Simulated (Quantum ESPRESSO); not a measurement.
Field gradients of Li6Br3N from a PBE PAW density (pw.x of a modified build of Quantum ESPRESSO, JTH datasets) with the all-electron reconstruction of Petrilli and co-workers. The input of pw.x:

```
&CONTROL
  calculation = 'scf'
  prefix = 'x'
  pseudo_dir = './pseudo'
  outdir = './out'
  tprnfor = .true.
/
&SYSTEM
  ibrav = 0
  nat = 10
  ntyp = 3
  ecutwfc = 50
  ecutrho = 200
  occupations = 'fixed'
  nbnd = 26
/
&ELECTRONS
  conv_thr = 1e-11
/
ATOMIC_SPECIES
Li 6.940 Li.GGA_PBE-JTH.UPF
Br 79.904 Br.GGA_PBE-JTH.UPF
N 14.007 N.GGA_PBE-JTH.UPF
CELL_PARAMETERS angstrom
    0.000000000000     4.522310000000     4.522310000000
    4.522310000000     0.000000000000     4.522310000000
    4.522310000000     4.522310000000     0.000000000000
ATOMIC_POSITIONS crystal
Li     0.712450000000     0.712450000000     0.287550000000
Li     0.287550000000     0.287550000000     0.712450000000
Li     0.287550000000     0.712450000000     0.712450000000
Li     0.712450000000     0.287550000000     0.287550000000
Li     0.712450000000     0.287550000000     0.712450000000
Li     0.287550000000     0.712450000000     0.287550000000
Br     0.250000000000     0.250000000000     0.250000000000
Br     0.750000000000     0.750000000000     0.750000000000
Br     0.000000000000     0.000000000000    -0.000000000000
N      0.500000000000     0.500000000000     0.500000000000
K_POINTS automatic
5 5 5 0 0 0
```
The geometry is a computed Materials Project entry, not a measured one. It is Li6Br3N in Fm-3m; whether this form has been observed was not checked. Stability against distortions was not tested. Forces on the atoms reach 0.11 eV/Å at this level.

Vzz is the sum of three terms, each taken along its main axis: the smooth valence density, the ions (nucleus and frozen core) with the augmentation charges of all other spheres, and the all-electron minus smooth density in the atom's own sphere. The split hangs on the datasets.  Cores are frozen. Against all-electron runs on small test molecules, this scheme's |Vzz| missed by +6 % on Li.

| site | smooth valence density | ions and other spheres | own sphere | Vzz (a.u.) |
|---|---|---|---|---|
| Li (atoms 1, 2, 3, 4, 5, 6) | -0.289 | 0.245 | [?] | [?] |

Problem. Complete the blanks.

Solution. 
- Li (atoms 1, 2, 3, 4, 5, 6), own sphere: -0.006
- Li (atoms 1, 2, 3, 4, 5, 6), Vzz (a.u.): -0.049
